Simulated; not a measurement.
The relaxed structure here is a generated cell of Sb: the first start was made by placing the elements on the sites of a structure type, and the end was not matched to a known phase here, so it may be hypothetical. Known forms of Sb include space group No. 166.

A relaxed structure of Sb. Space group P6₃/mmc (No. 194). The numbers are results of r2SCAN (plane waves to 500 eV, PAW, scalar-relativistic), not measurements.

Space group P6₃/mmc (No. 194); a = b = 5.2400 Å, c = 6.4866 Å, α = β = 90.00°, γ = 120.00°

```csv
atom,site,symmetry,x,y,z
Sb,4f,3m.,0.3333,0.6667,0.0293
```

| Property | Value |
|---|---|
| Volume per atom | 38.56 Å³ |
| Density | 5.24 g/cm³ |
| Band gap | zero (metallic) |
| Density of states at the Fermi level | about 0.44 states/eV/atom (0.05 eV Fermi–Dirac broadening, 10×10×7 k-mesh) |
| Shortest distances | Sb–Sb 2.86 Å |
| k-mesh | 10×10×7 |

Band energies at high-symmetry points (eV from the Fermi level; labels of this space group; no spin-orbit coupling), from −5 eV up to 1.8 eV:

```
point                                                 energies
-----  -------------------------------------------------------
Γ              -4.80 -3.87 -3.87 -2.21 -2.06 -2.06 -0.25 -0.25
M                     -4.79 -4.58 -3.71 -2.75 -2.51 -0.61 1.59
K                      -4.24 -4.24 -3.29 -0.36 -0.36 1.57 1.57
A      -3.14 -3.14 -3.14 -3.14 -2.20 -2.20 0.71 0.71 0.71 0.71
L                -3.84 -3.84 -2.54 -2.54 -1.36 -1.36 0.58 0.58
H      -4.44 -4.44 -2.04 -2.04 -0.19 -0.19 0.65 0.65 1.02 1.02
```

No spin polarisation in the result.

The run could not lose the symmetry of its start: the end is stationary, and may be a saddle point rather than a minimum.
